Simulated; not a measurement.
# Calculated with an electronic-structure code: CdIn₂Te₄, vacancy hop by nudged elastic band

Run with:

```bash
dft run input.yaml --threads 4 --pin off --max-ram 8192MiB --backend cpu --events-out ev --progress --plain --runs-dir out
```

The input file (plane waves):

```yaml
crystal:
  lattice:
    - [0.0, 6.191049, 2.5e-07]
    - [6.191049, 0.0, 2.5e-07]
    - [6.1910495, 6.1910495, -12.3731175]
  atoms:
    - { symbol: Cd, position: [0.00195196, 0.00093639, -0.0003622] }
    - { symbol: In, position: [0.50038044, 0.50356829, 0.00109584] }
    - { symbol: In, position: [0.74256269, 0.25198325, 0.25161032] }
    - { symbol: Te, position: [0.37241142, 0.39051807, 0.36739494] }
    - { symbol: Te, position: [0.61156111, 0.10881337, 0.13003083] }
    - { symbol: Te, position: [0.8860858, 0.87458233, 0.37131868] }
    - { symbol: Cd, position: [0.00419412, -0.0004913, 0.50078398] }
    - { symbol: In, position: [0.50424915, 0.49657651, 0.50079648] }
    - { symbol: In, position: [0.74658712, 0.24958249, 0.74982258] }
    - { symbol: Te, position: [0.36908373, 0.39324345, 0.8716598] }
    - { symbol: Te, position: [0.60962766, 0.11042203, 0.63112412] }
    - { symbol: Te, position: [0.89116859, 0.86906163, 0.87003599] }
    - { symbol: Te, position: [0.13162642, 0.62888812, 0.63158755] }
kpoints:
  mp_grid: { grid: [3, 3, 1] }
magnetization:
  spin_polarized: false
scf:
  occupations: { method: gaussian, width: 0.1 }
hamiltonian:
  pseudopotentials: { kind: paw }
  xc: pbe
basis:
  ecutwfc: 420
neb:
  images: 3
  relax_end_points: true
  climbing: true
  f_tol: 0.05
  max_iterations: 40
  order_check: false
  final_atoms:
    - { symbol: Cd, position: [0.00195196, 0.00093639, -0.0003622] }
    - { symbol: In, position: [0.50038044, 0.50356829, 0.00109584] }
    - { symbol: In, position: [0.74256269, 0.25198325, 0.25161032] }
    - { symbol: Te, position: [0.37241142, 0.39051807, 0.36739494] }
    - { symbol: Te, position: [0.61156111, 0.10881337, 0.13003083] }
    - { symbol: Te, position: [1.13371948, 0.6315371, 0.12996069] }
    - { symbol: Cd, position: [0.00419412, -0.0004913, 0.50078398] }
    - { symbol: In, position: [0.50424915, 0.49657651, 0.50079648] }
    - { symbol: In, position: [0.74658712, 0.24958249, 0.74982258] }
    - { symbol: Te, position: [0.36908373, 0.39324345, 0.8716598] }
    - { symbol: Te, position: [0.60962766, 0.11042203, 0.63112412] }
    - { symbol: Te, position: [0.89116859, 0.86906163, 0.87003599] }
    - { symbol: Te, position: [0.13162642, 0.62888812, 0.63158755] }
```

Origin of the cell: a database entry, scaled a little.

The cell is 1×1×2 cells of CdIn2Te4 with one Te taken out; atom 6 (Te) hops into the empty site, 4.23 Å away before the end points are relaxed. All atoms were shaken by about 0.02 Å first.

Output (shortened):

```
SCF iter   1: F=—  HF=-87761.797652 eV  Δρ=1.65e-3  dr2=1.04e-1  defer=17
SCF iter   2: F=—  HF=-87761.784738 eV  Δρ=9.03e-4  dr2=1.34e-2  defer=18
SCF iter   3: F=—  HF=-87761.783383 eV  Δρ=5.21e-4  dr2=4.65e-3  defer=18
[… 3 lines left out …]
SCF iter   7: F=—  HF=-87761.783175 eV  Δρ=1.36e-5  dr2=1.80e-6  defer=18
SCF iter   8: F=—  HF=-87761.783178 eV  Δρ=4.67e-6  dr2=2.27e-7  defer=18
SCF iter   9: F=-87761.783178 eV  HF=-87761.783178 eV  Δρ=2.46e-6  dr2=4.52e-8
NEB iter   1: max|band force component| = 9.916e-1 eV/Å  barrier→ = 2.2561 eV  barrier← = 2.2325 eV  Δτ_max = 0.1947 Å  (46 SCF iters)
NEB iter   2: max|band force component| = 4.615e-1 eV/Å  barrier→ = 1.8317 eV  barrier← = 1.8081 eV  CI = image 2  Δτ_max = 0.2000 Å  (27 SCF iters)
NEB iter   3: max|band force component| = 3.662e-1 eV/Å  barrier→ = 1.7146 eV  barrier← = 1.6910 eV  CI = image 2  Δτ_max = 0.1139 Å  (26 SCF iters)
NEB iter   4: max|band force component| = 1.592e-1 eV/Å  barrier→ = 1.6785 eV  barrier← = 1.6549 eV  CI = image 2  Δτ_max = 0.1490 Å  (24 SCF iters)
NEB iter   5: max|band force component| = 9.786e-2 eV/Å  barrier→ = 1.6539 eV  barrier← = 1.6303 eV  CI = image 2  Δτ_max = 0.0967 Å  (24 SCF iters)
NEB iter   6: max|band force component| = 7.852e-2 eV/Å  barrier→ = 1.6386 eV  barrier← = 1.6150 eV  CI = image 2  Δτ_max = 0.1045 Å  (24 SCF iters)
NEB iter   7: max|band force component| = 7.184e-2 eV/Å  barrier→ = 1.6317 eV  barrier← = 1.6081 eV  CI = image 2  Δτ_max = 0.0357 Å  (23 SCF iters)
NEB iter   8: max|band force component| = 4.181e-2 eV/Å  barrier→ = 1.6264 eV  barrier← = 1.6028 eV  CI = image 2  Δτ_max = 0.0450 Å  (20 SCF iters)
NEB iter   9: max|band force component| = 7.749e-2 eV/Å  barrier→ = 1.6247 eV  barrier← = 1.6011 eV  CI = image 2  Δτ_max = 0.0395 Å  (7 SCF iters)
NEB iter  10: max|band force component| = 3.074e-2 eV/Å  barrier→ = 1.6236 eV  barrier← = 1.6000 eV  CI = image 2  Δτ_max = 0.0298 Å  (20 SCF iters)
NEB iter  11: max|band force component| = 4.998e-2 eV/Å  barrier→ = 1.6227 eV  barrier← = 1.5991 eV  CI = image 2  Δτ_max = 0.0362 Å  (6 SCF iters)
NEB iter  12: max|band force component| = 1.089e-1 eV/Å  barrier→ = 1.6220 eV  barrier← = 1.5984 eV  CI = image 2  Δτ_max = 0.0449 Å  (6 SCF iters)
NEB iter  13: max|band force component| = 2.886e-2 eV/Å  barrier→ = 1.6215 eV  barrier← = 1.5979 eV  CI = image 2  Δτ_max = 0.0000 Å  (20 SCF iters)
--- NEB band (5 images, 13 band iterations, 273 SCF iterations, 174 more in tests of the images' electronic states and relaxations of end points) ---
  forward barrier  = 1.621527 eV
  backward barrier = 1.597928 eV
  lagrangian_above_aufbau_ev (what the smearing adds, to first order; not taken off the barriers): saddle image -0.013699 eV, end points -0.000000 and -0.000000 eV
  climbing image's point = of an order that was not read
  energies are F+E_penalty+E_count in eV, relative to image 0
  image     s (Å)  Δ vs image 0  max|band force component| (eV/Å)
      0    0.0000      0.000000                                 —
      1    1.2304      0.914048                          2.151e-2
  *   2    2.4609      1.621527                          1.383e-2
      3    3.6627      0.652553                          2.886e-2
      4    4.8648      0.023599                                 —
```

The converged band:

| image | path over all atoms (Å) | ΔF (eV) | Te x | y | z (Å) |
| --- | --- | --- | --- | --- | --- |
| 0 | 0.00 | 0.000 | 7.42 | 8.09 | -4.38 |
| 1 | 1.23 | 0.914 | 6.83 | 7.93 | -3.63 |
| 2 | 2.46 | 1.622 | 6.12 | 7.76 | -2.72 |
| 3 | 3.66 | 0.653 | 5.30 | 7.82 | -2.17 |
| 4 | 4.86 | 0.024 | 4.59 | 7.80 | -1.94 |

Relaxed start, forces in eV/Å:

```xyz
13
Lattice="0.000 6.191 0.000 6.191 0.000 0.000 6.191 6.191 -12.373" Properties=species:S:1:pos:R:3:forces:R:3 pbc="T T T" image=0
Cd    0.397   -0.443    0.343    0.000    0.002   -0.004
In    3.271    2.610   -0.675   -0.004    0.001    0.000
In    3.190    6.688   -2.778   -0.001   -0.003    0.001
Te    4.717    4.712   -4.256    0.000    0.003    0.000
Te    1.483    4.555   -1.892    0.001    0.003    0.002
Te    7.425    8.095   -4.384    0.001    0.000   -0.002
Cd    3.035    3.293   -6.090   -0.003    0.002    0.001
In    6.209    6.237   -6.096    0.000   -0.002    0.003
In    6.097    9.244   -9.319   -0.001    0.001   -0.004
Te    8.023    7.685  -10.735    0.003   -0.002    0.000
Te    4.388    7.588   -7.790    0.002   -0.001    0.003
Te   10.526   10.670  -11.060   -0.002   -0.001    0.001
Te    7.821    4.897   -7.983    0.003   -0.002    0.000
```

Highest image (2), forces in eV/Å:

```xyz
13
Lattice="0.000 6.191 0.000 6.191 0.000 0.000 6.191 6.191 -12.373" Properties=species:S:1:pos:R:3:forces:R:3 pbc="T T T" image=2
Cd    0.104   -0.112   -0.211    0.002    0.001    0.001
In    3.461    2.596   -0.456   -0.008    0.004   -0.006
In    3.030    6.613   -2.656    0.005   -0.004    0.007
Te    4.462    4.572   -4.289   -0.015   -0.008    0.000
Te    1.546    4.217   -1.903    0.009    0.000   -0.001
Te    6.123    7.760   -2.725    0.000    0.005   -0.016
Cd    3.262    3.487   -6.528   -0.002   -0.004   -0.008
In    6.176    6.436   -5.622    0.004    0.006    0.001
In    6.204    9.307   -9.413    0.005   -0.002    0.001
Te    7.986    7.506  -10.781   -0.008   -0.007    0.009
Te    4.537    7.569   -7.783   -0.002    0.002    0.005
Te   10.576   10.850  -11.027    0.003    0.002    0.005
Te    7.617    5.048   -7.828    0.005    0.006    0.003
```

Relaxed end, forces in eV/Å:

```xyz
13
Lattice="0.000 6.191 0.000 6.191 0.000 0.000 6.191 6.191 -12.373" Properties=species:S:1:pos:R:3:forces:R:3 pbc="T T T" image=4
Cd   -0.183   -0.064   -0.101    0.000    0.001    0.000
In    3.063    3.120   -0.115   -0.003   -0.002    0.001
In    2.601    6.297   -3.425   -0.004    0.001    0.001
Te    4.737    4.592   -4.297    0.002    0.001    0.000
Te    1.203    4.342   -1.824    0.003   -0.001    0.001
Te    4.586    7.797   -1.943    0.002   -0.002    0.000
Cd    3.549    3.470   -6.519    0.000   -0.001   -0.001
In    6.681    6.363   -5.531    0.003    0.000   -0.001
In    6.239    9.199   -9.246    0.002   -0.001   -0.001
Te    7.886    7.499  -10.783    0.001    0.000   -0.001
Te    4.814    7.422   -7.524   -0.002    0.002   -0.001
Te   10.592   10.917  -10.596   -0.001    0.001    0.000
Te    7.815    4.913   -7.826   -0.004    0.000    0.001
```

Barrier of this path: 1.62 eV forwards, 1.60 eV backwards, after 13 band iterations.

Caveats: no spin-orbit coupling, though heavy elements are present; the k mesh is coarse if the cell is a metal; a small cell with a neutral vacancy and no spin, whose shape can make like sites unlike; the cell is held at a rescaled volume, and strain moves barriers; the hop was drawn among near neighbours and need not be the easiest path; few images and a loose tolerance, and neither the top nor the ends were tested for their order; another atom moves far along the path.

The run took 9.8 min on 4 threads of Arm Neoverse V1 (shared host), peak memory 2.4 GiB, from the program's own first density.
